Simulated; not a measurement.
**Energy landscape of SiS₂**

4 relaxations of SiS2 ended in 4 distinct structures. Calculation: PBEsol (plane waves to 420 eV, PAW, scalar-relativistic).

```csv
#,space group,Pearson,type,E − E(lowest) (eV/atom),V (Å³/atom),"gap (eV, no SOC)",coordination,runs ending here
1,Ibam,oI12,–,0.000,26.13,2.80,–,1
2,P4₁2₁2,tP12,–,0.075,21.48,2.10,–,1
3,R32,hR9,–,0.185,29.41,1.44,–,1
4,P4₂/mnm,tP6,rutile type,0.26,17.15,0.01,"Si 4 (square planar)+2, S 2 (bent)+1",1
```

Coordination numbers (neighbours up to the widest gap in distance over summed covalent radii, below 1.35; n+m marks a second, longer set). Ibam, oI12 is the lowest among the structures calculated here.

Space group Ibam (No. 72); a = 6.019 Å, b = 9.396 Å, c = 5.545 Å, α = 90.00°, β = 90.00°, γ = 90.00°

```json
[
 {"atom": "S", "site": "8j", "symmetry": "..m", "x": "0.1946", "y": "0.1206", "z": "0.0000"},
 {"atom": "Si", "site": "4a", "symmetry": "222", "x": "0.0000", "y": "0.0000", "z": "0.2500"}
]
```
(The calculation used a cell of 6 atoms; values per cell refer to that cell.)

Each run could gain symmetry but not lose that of its start, so entries can be saddle points. The Ibam entry is the known ambient-pressure structure of SiS₂, with chains of edge-sharing SiS₄ tetrahedra. The other three are hypothetical cells made by replacing O with S. Energies are at zero temperature and pressure, without zero-point motion. No spin polarisation in the result. Without a van der Waals term the distances between weakly bound units are poorly fixed. Gaps of cells over 8 atoms come from the SCF mesh and high-symmetry points alone.
